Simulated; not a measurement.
**How far is this Si2B5 from the hull?**

These are results of DFT PBE, scalar-relativistic, plane waves, PAW, not measurements. Settings: cutoff 420 eV, Γ-centred meshes spaced at most about 0.3 Å⁻¹, and about 0.25 Å⁻¹ or finer for metals (2π included), Gaussian smearing. No spin polarisation.

Energies over the elements count from the elements' standard structures at the same level, with no fitted energy shifts.

All energies are static (0 K, no zero-point motion).

The competitors are the elements and 2 reference phases of this chemical system (from databases or known types: SiB3, SiB6), relaxed at the same level; other known phases may be missing.

The candidate was reached from: random cell.

```cif
data_structure
_symmetry_space_group_name_H-M 'P6/mmm'
_symmetry_Int_Tables_number 191
_cell_length_a 3.4243
_cell_length_b 3.4243
_cell_length_c 8.4863
_cell_angle_alpha 90.000
_cell_angle_beta 90.000
_cell_angle_gamma 120.000
_cell_volume 86.18
loop_
_atom_site_label
_atom_site_type_symbol
_atom_site_symmetry_multiplicity
_atom_site_Wyckoff_symbol
_atom_site_fract_x
_atom_site_fract_y
_atom_site_fract_z
_atom_site_occupancy
Si1 Si 2 e 0.00000 0.00000 0.31405 1
B1 B 3 g 0.50000 0.00000 0.50000 1
B2 B 2 e 0.00000 0.00000 0.90846 1
```

Task: Into what would it decompose?

Result: Its formation energy is 1.037 eV/atom. The lowest competing mixture at this composition is this:

```
phase    space group             source  share of atoms  ΔE_f (eV/atom)
   Si              -            element          0.0476         -0.0007
 SiB3  Imma (No. 74)  Materials Project          0.9524          -0.040
```

The lowest database cell of Si (-0.0007) lies slightly below the reference, hence the non-zero entry.

The mixture lies at -0.038 eV/atom, and the candidate lies 1.07 eV/atom above it (1.08 eV/atom from unrounded values). The candidate matches no cell in the subsets of the Crystallography Open Database and the Materials Project at hand. The margin is far too high for a likely synthesis. 
